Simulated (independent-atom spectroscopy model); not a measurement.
**Angle-resolved photoemission from 0.76 nm La on GaN**

Calculated: angle-resolved photoelectron peak ratio of a uniform film on a substrate, with effective attenuation lengths from TPP-2M inelastic mean free paths (nominal band gaps) corrected for elastic scattering by the single-scattering albedo, Dirac-Hartree-Slater cross sections, magic-angle geometry in the dipole approximation. Angles are from the surface normal. Film La (5.76 g/cm³) on GaN (6.15 g/cm³), photon energy 1486.7 eV, peaks La 3d5/2 (film) and Ga 2p3/2 (substrate).

Attenuation lengths: 1.21 nm for the film peak in the film, 0.807 nm for the substrate peak in the film and 0.707 nm in the substrate.

The ratio is R = R∞·[1 − exp(−d/(L_f cos θ))]/exp(−d/(L_s cos θ)), with L_f and L_s the first two lengths and R∞ = 1.242 the ratio of the bulk signals, which holds the third.

| emission angle (°) | film/substrate ratio |
| --- | --- |
| 0 | 1.49 |
| 10 | 1.53 |
| 20 | 1.65 |
| 30 | 1.90 |
| 40 | 2.38 |
| 45 | 2.78 |
| 50 | 3.36 |
| 55 | 4.28 |
